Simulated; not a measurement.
FSi:
```xyz
4
Lattice="3.9666 0.0000 0.0000 -1.9833 3.4352 0.0000 0.0000 0.0000 34.0000" Properties=species:S:1:pos:R:3 pbc="T T F"
Si     0.0000     2.2901    16.6498
Si     1.9833     1.1451    17.3502
F      0.0000     2.2901    15.0216
F      1.9833     1.1451    18.9784
```
The layer is periodic in x and y and isolated along z.

Relaxed with PBE. Special points in fractions of this cell's reciprocal vectors: Γ (0.000, 0.000, 0.000); M (0.500, 0.000, 0.000); K (0.333, 0.333, 0.000).

Problem. List the band energies nearest the valence-band maximum at these points for DFT-PBE with PAW potentials.

Solution. In eV from the valence-band maximum; about four levels below and three above (degenerate sets whole), none deeper than 8.9 eV; points with the same levels are listed once.

```csv
k,below,above
Γ,-5.00 -5.00 0.00 0.00,0.68 3.67 3.71 3.71
M,-5.05 -4.67 -3.90 -1.11,1.71 3.91 4.69
K,-5.20 -4.23 -4.23 -2.46,4.42 4.42 6.22
```

Space group P-3m1 (capped honeycomb (chair)-type). The layer was typed in or built on a layer type; whether it exists free-standing was not checked. The PBE relaxation kept the symmetry of its start; whether a distortion lowers the energy is not shown.

Potentials: the earlier of the program's two PAW sets.
